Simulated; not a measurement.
**La: stiffness from a series of strains**

```yaml
crystal:
  lattice:
    - [3.75000, 0.00000, 0.00000]
    - [-1.87500, 3.24760, 0.00000]
    - [0.00000, 0.00000, 6.07000]
  atoms:
    - { symbol: La, position: [0.33333, 0.66667, 0.25000] }
    - { symbol: La, position: [0.66667, 0.33333, 0.75000] }
```

Atoms are numbered in the order listed.

The geometry is COD entry 9008503, unchecked; take it as a test cell. It differs from other determinations.

Spin–orbit coupling is left out, though it moves levels of the heavy atoms by tenths of an eV or more.

These are results of an electronic-structure code, DFT, LDA, all-electron LAPW, scalar-relativistic, not measurements.

Sampling and basis: a Γ-centred 11×11×6 k mesh, Fermi–Dirac smearing of 0.05 eV, basis error target 0.25 meV/atom, no spin polarisation.

The strain is applied along the Cartesian axes of the cell as listed (the other components stay zero). Fractional coordinates are held (clamped ions).

σ is the change of stress from the unstrained cell, whose pressure is -3.00 GPa (positive in compression); in σ tension is positive, so slopes are stress–strain coefficients at that pressure. In a metal the k mesh adds noise.

Only quantities that a quadratic follows smoothly over the whole series are listed; rougher ones are left out.

```
    εzz  σzz (GPa)  σxx (GPa)
-0.0200      -0.83      -0.30
 0.0000       0.00       0.00
 0.0100       0.37       0.15
 0.0200       0.72       0.30
```

Task: Fit the series and read off the stiffness at zero strain.

Result: Least-squares fits y = p0 + p1 x + p2 x² to the rows give σzz (GPa): p1 = 38.7, p2 = -130; σxx (GPa): p1 = 15, p2 = -1.5e-13. So C33 = 39 GPa and C13 = 15 GPa, for these axes.

Task: One run, at εzz = -0.0100, is withheld. Predict its row.

Result: The fits give -0.40, -0.15; the run gave -0.40, -0.15.

Time and hardware: 5 timed runs behind this (inputs of 2 atoms) took 13 to 24 s of wall time each (median 14 s), on one thread of Intel Xeon 6975P-C (Granite Rapids). Launch command: `dft run input.yaml --threads 1 --pin off --max-ram 3072MiB --backend cpu --events-out ev --progress --plain --runs-dir out`. The hosts were shared with other jobs. The program was a development build.
